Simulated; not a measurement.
LiCl (rock salt, Fm-3m) at seven volumes, DFT-PBE with PAW potentials, scaled uniformly. One row is withheld.

| V (Å³/atom) | P (GPa) | gap on the k-mesh (eV) |
|---|---|---|
| 15.540 | ? | ? |
| 16.052 | 2.25 | 6.62 |
| 16.564 | 1.04 | 6.43 |
| 17.077 | 0.00 | 6.26 |
| 17.589 | -0.88 | 6.10 |
| 18.101 | -1.63 | 5.95 |
| 18.613 | -2.27 | 5.80 |

Task: Fit the shown pressures and predict the withheld one.

Result: P = (3/2)B₀(x^(7/2) − x^(5/2))[1 + (3/4)(B′ − 4)(x − 1)] with x = (V₀/V)^(2/3). Least squares on the six rows gives V₀ = 17.078 Å³/atom, B₀ = 31.8 GPa, B′ = 4.33. At V = 15.540, x = 1.0649 and P = 3.68 GPa. The run itself gave 3.68 GPa.

Task: Do the same for the gap.

Result: A parabola in y = ln(V/V₀) gives E_g = 6.26 + (-5.6)y + (3)y² eV; at y = -0.0944 that is 6.81 eV. The run gave 6.83 eV.

The PBE relaxation kept the symmetry of its start; phonons on a q-mesh show no instability.

Potentials: the later of the program's two PAW sets.
